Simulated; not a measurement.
Starting cell, SiSe2 (SiS2 type, space group Ibam):

```
CELL_PARAMETERS angstrom
     -3.15068     4.65079     2.92779
      3.15068    -4.65079     2.92779
      3.15068     4.65079    -2.92779
ATOMIC_POSITIONS crystal
  Se 0.87171 0.79484 0.66655
  Se 0.37171 0.70516 0.07686
  Se 0.62829 0.29484 0.92314
  Se 0.12829 0.20516 0.33345
  Si 0.75000 0.75000 0.00000
  Si 0.25000 0.25000 0.00000
```

Two-dimensional scan of atom 2 (Se, nearest neighbour Si at 2.289 Å; its periodic images, 5.9 Å or more away, move with it): u runs along (0.707, 0.707, 0.000), v along (0.000, 0.000, 1.000) (Cartesian). Cell and other atoms are fixed.

The numbers are results of PBEsol (plane waves to 420 eV, PAW, scalar-relativistic), not measurements. k mesh 6×6×6 (Γ-centred), Fermi-Dirac smearing 0.05 eV. Energies are smeared free energies. Fu and Fv are the components of the force on the atom. SiSe2 was relaxed with its symmetry unable to fall. The zero of ΔE is the undisplaced structure. Axes are in Å.

ΔE (eV/cell), with u across and v down:

```tsv
v \ u	-0.340	-0.170	0.000	0.170	0.340
-0.340	0.575	0.537	0.517	0.513	0.539
-0.170	0.210	0.150	0.130	0.145	0.207
0.000	0.088	0.021	0.000	0.022	0.096
0.170	0.210	0.150	0.130	0.145	0.207
0.340	0.575	0.537	0.517	0.513	0.539
```

Fu (eV/Å), with u across and v down:

```tsv
v \ u	-0.340	-0.170	0.000	0.170	0.340
-0.340	0.31	0.16	0.08	-0.04	-0.28
-0.170	0.49	0.23	0.02	-0.21	-0.53
0.000	0.55	0.25	0.00	-0.27	-0.62
0.170	0.49	0.23	0.02	-0.21	-0.53
0.340	0.31	0.16	0.08	-0.04	-0.28
```

Key numbers:

* **Principal force constants in the plane (five-point differences of the forces)**: 1.5 and 9.0 eV/Å²
* **Softest direction at the centre**: along u
* **Centre of the map**: a minimum
* **Lowest place on the grid**: u = 0.000 Å, v = 0.000 Å (0 meV/cell)
* **Highest place on the grid, met at several equal points**: u = -0.340 Å, v = -0.340 Å; u = -0.340 Å, v = 0.340 Å (575 meV/cell)

(A displaced cell: forces are minus the slopes of the energy, force constants its curvatures, and phonons follow from these.)
